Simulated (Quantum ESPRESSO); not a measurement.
```xyz
2
Lattice="0.0000 2.5784 2.6565 2.5784 0.0000 2.6565 2.5784 2.5784 0.0000" Properties=species:S:1:pos:R:3 pbc="T T T"
Mg     0.0000     0.0000     0.0000
S      2.5784     2.5784     2.6565
```
The cell was made here from a computed Materials Project entry: strained by +2 % along the cube axis and by -1 % across it, atoms relaxed (PBE without dispersion, pw.x of a modified build of Quantum ESPRESSO, symmetry kept). The parent is MgS in Fm-3m; whether this form has been observed was not checked. Stability against distortions was not tested.

A lattice sum over point charges, one formal value an element (Mg +2, S -2), with no Sternheimer factor, costs far less than a self-consistent run. Taken along the main axis of each site's self-consistent tensor, it gives:

| site | V along that axis, point charges (a.u.) |
|---|---|
| Mg (atom 1) | 0.006 |
| S (atom 2) | -0.006 |

Q: How do the values of the PAW reconstruction of the field gradient on a scalar-relativistic PBE ground state (Quantum ESPRESSO, JTH datasets) compare?

A: 
```tsv
site	Vzz, PAW (a.u.)	PAW over point charges
Mg	0.055	9.4
S	0.025	-4.2
```
Along that axis the sign differs on S.  Cores are frozen. Against all-electron runs on small test molecules, this scheme's |Vzz| missed by −3 % on S. Mg had no test against all-electron runs.
